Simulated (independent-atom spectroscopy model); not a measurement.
# Angle-resolved photoemission from 0.91 nm SnO₂ on InP

Model calculation of the angle-resolved photoelectron peak ratio of a uniform film on a substrate, with effective attenuation lengths from TPP-2M inelastic mean free paths (nominal band gaps) corrected for elastic scattering by the single-scattering albedo, Dirac-Hartree-Slater cross sections, magic-angle geometry in the dipole approximation. Angles are from the surface normal. Film SnO₂ (6.26 g/cm³) on InP (4.81 g/cm³), photon energy 1486.7 eV, peaks Sn 3d5/2 (film) and In 3d5/2 (substrate).

Attenuation lengths: 1.54 nm for the film peak in the film, 1.59 nm for the substrate peak in the film and 1.98 nm in the substrate.

The ratio is R = R∞·[1 − exp(−d/(L_f cos θ))]/exp(−d/(L_s cos θ)), with L_f and L_s the first two lengths and R∞ = 1.088 the ratio of the bulk signals, which holds the third.

| emission angle (°) | film/substrate ratio |
| --- | --- |
| 0 | 0.858 |
| 10 | 0.876 |
| 20 | 0.932 |
| 30 | 1.04 |
| 40 | 1.23 |
| 45 | 1.38 |
| 50 | 1.59 |
| 55 | 1.89 |
